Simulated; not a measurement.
Problem. Each is relaxed and computed with DFT-r²SCAN with PAW potentials. Which is the only metal?
(A) BP, wurtzite
(B) WS2, P6_3/mmc (W on 2c, S on 4f)
(C) TcB2, P6_3/mmc (Tc on 2c, B on 4f)
(D) BN, R3m (B on 3a, N on 3a)

Solution. C, TcB2, P6_3/mmc (Tc on 2c, B on 4f). TcB2: metal; BN: gap 4.79 eV (indirect); BP: gap 1.19 eV (indirect); WS2: gap 1.37 eV (indirect). Not the usual ambient phase: BN, R3m (B on 3a, N on 3a); BP, wurtzite. Standing as an ambient phase not checked: TcB2, P6_3/mmc (Tc on 2c, B on 4f). Weakly bound layers, chains or molecules computed without a dispersion correction, so cells and soft constants are ill determined: BN, R3m (flat layers); WS2, P6_3/mmc (W on 2c, S on 4f). All cells were relaxed under the symmetry of their starts (and spin orders); stability against distortions was not tested throughout. Rows with no word on spin ran without spin polarisation. Spin–orbit coupling is left out wherever it is not named.

Potentials: the later of the program's two PAW sets.
